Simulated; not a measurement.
GdN (rock salt, Fm-3m) at seven volumes, DFT-PBEsol with PAW potentials, scaled uniformly. One row is withheld.

```tsv
V (Å³/atom)	P (GPa)
13.569	18.14
14.017	11.17
14.464	5.15
14.911	0.00
15.359	-4.43
15.806	-8.24
16.253	?
```

### Question
Fit the shown pressures and predict the withheld one.

### Answer
P = (3/2)B₀(x^(7/2) − x^(5/2))[1 + (3/4)(B′ − 4)(x − 1)] with x = (V₀/V)^(2/3). Least squares on the six rows gives V₀ = 14.912 Å³/atom, B₀ = 159 GPa, B′ = 4.01. At V = 16.253, x = 0.9442 and P = -11.52 GPa. The run itself gave -11.50 GPa.

The PBEsol relaxation kept the symmetry of its start. The final state is ferromagnetic, chosen from 3 collinear starts compared on coarse meshes (ties went to the first, and starts can fall back to one state), not a proven ground state. Caveat: open 4f shells can settle in a state that is not the lowest. No Hubbard U is applied. Spin–orbit coupling is left out wherever it is not named.

Potentials: the later of the program's two PAW sets.
